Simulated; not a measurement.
A scan (energy against volume; even scaling of the relaxed cell, symmetry kept) gave these values. All values below come from r2SCAN (plane waves to 500 eV, PAW, scalar-relativistic).

| Quantity | Value |
|---|---|
| Bulk modulus B₀ (third-order Birch-Murnaghan fit) | 96.4 GPa |
| Pressure derivative B₀′ (fit) | 4.2 |
| Equilibrium volume of the fit | 20.17 Å³/atom |

Task: Of these crystals, all scanned alike, which one is it?
A. Nb (bcc, W type)
B. Mo (bcc, W type)
C. Si (diamond)
D. hypothetical YSi (rock salt)

Result: C, Si (diamond). The others have, for the bulk modulus: YSi 68.1 GPa, Nb 174 GPa, Mo 270 GPa

All were relaxed with their symmetry unable to fall. Mo is run without spin polarisation. Nb is run without spin polarisation. YSi is run without spin polarisation. YSi was placed on the rocksalt prototype; in this space group it isn't among the measured cells at hand, so it is a hypothetical phase, unless it forms under other conditions.

(A scan under strain: stresses follow from slopes of the energy per volume, elastic moduli from its curvatures.)
